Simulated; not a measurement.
NaSnN in space group P6_3mc (No. 186; Sn on 2a, Na on 2b, N on 2b), r²SCAN (plane waves, PAW). The conduction-band minimum lies at Γ, with 1 equivalent valley. Second derivatives d²E/dk² of the lowest band at one valley (eV·Å²), along Cartesian directions:

```tsv
direction	d²E/dk²
[100]	33.79
[010]	33.79
[001]	37.48
[110]	33.79
[101]	35.65
[011]	35.65
```

Q: Find the principal effective masses, the density-of-states mass and the conductivity mass.

A: Off-diagonal terms follow from H_xy = H[110] − (H_xx + H_yy)/2, and m*/mₑ = 7.620 eV·Å² over each eigenvalue: 0.20, 0.23, 0.23. One valley's DOS mass (m₁m₂m₃)^(1/3) = 0.22, conductivity mass 3/(Σ 1/mᵢ) = 0.22 mₑ.

Q: What effective density of states Nc follows at 300 K for parabolic valleys?

A: Nc = 2.509e19 × 1 × (0.22)^(3/2) ≈ 2.6e18 cm⁻³.

The workflow started from an entry of the Crystallography Open Database (COD, 220 K). Its standing as an ambient phase is unchecked. The r²SCAN relaxation kept the symmetry of its start; its stability against distortions is not shown here. Scalar-relativistic: spin–orbit coupling is off unless named, which matters more the heavier the elements.

Potentials: the later of the program's two PAW sets.

Edges and masses are those of Kohn–Sham bands, whose gap is no quasiparticle gap.
